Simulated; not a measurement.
## YMoO3: which magnetic state is lowest?

Computed with an electronic-structure code, DFT r2SCAN, scalar-relativistic, plane waves, PAW.

```yaml
crystal:
  lattice:
    - [3.96164, 0.00000, 0.00000]
    - [0.00000, 3.96164, 0.00000]
    - [0.00000, 0.00000, 3.96164]
  atoms:
    - { symbol: Y, position: [0.00000, 0.00000, 0.00000] }
    - { symbol: Mo, position: [0.50000, 0.50000, 0.50000] }
    - { symbol: O, position: [0.50000, 0.50000, 0.00000] }
    - { symbol: O, position: [0.50000, 0.00000, 0.50000] }
    - { symbol: O, position: [0.00000, 0.50000, 0.50000] }
```

| Item | Value |
| --- | --- |
| plane-wave cutoff | 500 eV |
| Γ-centred k-mesh | 10×10×10 |
| occupation rule | Gaussian smearing, 0.1 eV |
| list of starting moments (μB, in atom order) | 0 3.5 0 0 0 |
| check for lower electronic states after the SCF | off |

All runs keep this geometry, which stands near equilibrium for the lowest state (largest force there 0.000 eV/Å, pressure 0.1 GPa) and needn't be a stable compound; relaxing each order can shift differences of a few meV. r2SCAN tends to overstate moments in metals, so a weak moment here may be absent in the real material. Site moments are spin moments in atom-centred spheres that scale with the neighbour distance. The states are those that the runs reached from these starts; a lower one can exist. No antiferromagnetic start is among these.

Question: Order the starts by the energy of the state that they reach, lowest first.
A. no spin
B. large parallel starting moments

Answer: B (0.00 meV/atom), A (3.87 meV/atom).

| start | ends | energy above lowest (meV/atom) | site moments (μB) | gap on mesh (eV) | P (GPa) |
| --- | --- | --- | --- | --- | --- |
| no spin | non-magnetic | 3.87 | none over 0.05 | metal | -3.3 |
| large parallel starting moments | ferromagnetic | 0.00 | Y +0.09, Mo +0.82, O +0.06 (×3) | metal | 0.1 |

Symmetry holds off the tilts and polar distortions that many cubic perovskites undergo.

Cost: 2 runs of about 1.8 core-minutes in all, on Intel Xeon Processor @ 2.50GHz (Skylake/Cascade Lake) (shared hosts).